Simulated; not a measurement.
## PaSn in the CsCl-type structure

Computed with an electronic-structure code (plane waves, PAW, 420 eV cutoff): PBE with spin–orbit coupling, two-component spinors, 10×10×10 k-mesh, Gaussian smearing of 0.05 eV; PAW files: the program's generated set soft_2.

```yaml
crystal:
  lattice:
    - [3.74677, 0.00000, 0.00000]
    - [0.00000, 3.74677, 0.00000]
    - [0.00000, 0.00000, 3.74677]
  atoms:
    - { symbol: Pa, position: [0.00000, 0.00000, 0.00000] }
    - { symbol: Sn, position: [0.50000, 0.50000, 0.50000] }
```

This is a trial structure made by placing the elements on a prototype's sites, so it needn't be the stable form.

Starting moments: Pa 2.0 μB on each such atom, all parallel. Spin axis [111] (Cartesian).

The run ends ferromagnetic, with site spin moments Pa 0.33 μB.

The pressure at this geometry is -0.1 GPa.

Task: Which orbitals carry the states at the Fermi level, and how many states are there?

Result: Within 0.1 eV of it: Pa 5f 57 %, Pa 6d 29 %, Sn 5p 11 % (shares among the projected shells; no valence p shell of Pa is among them). The density of states at the Fermi level is about 5.4 states/eV per cell, averaged over 0.3 eV.

Density of states (tetrahedra, averaged over 0.4 eV; states/eV per cell of 2 atoms; energy in eV from the Fermi level; projections on Löwdin-orthogonalised atomic orbitals, summed over sites):

```
    E  total  Pa 5f j=7/2  Pa 5f j=5/2  Pa 6d  Sn 5p  Pa 7s
-5.65    0.0          0.0          0.0    0.0    0.0    0.0
-5.25    0.0          0.0          0.0    0.0    0.0    0.0
-4.85    0.0          0.0          0.0    0.0    0.0    0.0
-4.45    0.1          0.0          0.0    0.0    0.0    0.0
-4.05    0.3          0.0          0.0    0.1    0.1    0.0
-3.65    0.6          0.0          0.0    0.2    0.2    0.1
-3.25    1.4          0.0          0.0    0.6    0.6    0.1
-2.85    2.1          0.1          0.1    0.8    0.9    0.2
-2.45    1.2          0.1          0.0    0.5    0.5    0.1
-2.05    1.1          0.1          0.1    0.4    0.4    0.0
-1.65    1.6          0.1          0.1    0.6    0.7    0.0
-1.25    1.8          0.1          0.1    0.9    0.5    0.0
-0.85    1.3          0.2          0.2    0.5    0.3    0.1
-0.45    2.9          0.4          0.6    1.2    0.6    0.1
-0.05    5.1          0.7          2.1    1.6    0.7    0.1
 0.35    9.0          1.3          6.3    1.0    0.2    0.1
 0.75    4.3          1.6          1.9    0.4    0.2    0.0
 1.15    8.9          6.0          1.9    0.7    0.3    0.0
 1.55    6.5          4.9          0.6    0.6    0.2    0.0
 1.95    4.6          2.6          0.4    1.1    0.4    0.1
 2.35    2.0          0.7          0.1    0.7    0.2    0.0
 2.75    2.3          0.3          0.1    1.5    0.2    0.1
 3.15    1.4          0.1          0.0    1.0    0.1    0.0
```

Of the 1.58 f electrons on Pa, 0.97 have j = 5/2 and 0.60 have j = 7/2, a share of 62 % in j = 5/2. Without spin–orbit coupling the share would be 6/14 = 43 %, in the jj limit 100 %, so the shell stands 33 % of the way to jj coupling.

Site moments are of spin, integrated over Gaussian weights of 0.5 Å, which gives about a tenth less on f atoms than spheres do. The moments were started parallel, and the real magnetic order may be another.

On the Pa 5f shell the spin moment is 0.34 μB and the orbital moment 0.25 μB, opposed to it, 0.09 μB net (projected on atomic orbitals, along the moments' axis).

Cost: of two timed runs behind this (inputs of 2 atoms), the shorter took 18 s of wall time and the longer 1.7 min, on 2 threads (processor not recorded). Of these: PBE single point with spin-orbit coupling, 1.7 min. The program was a development build.
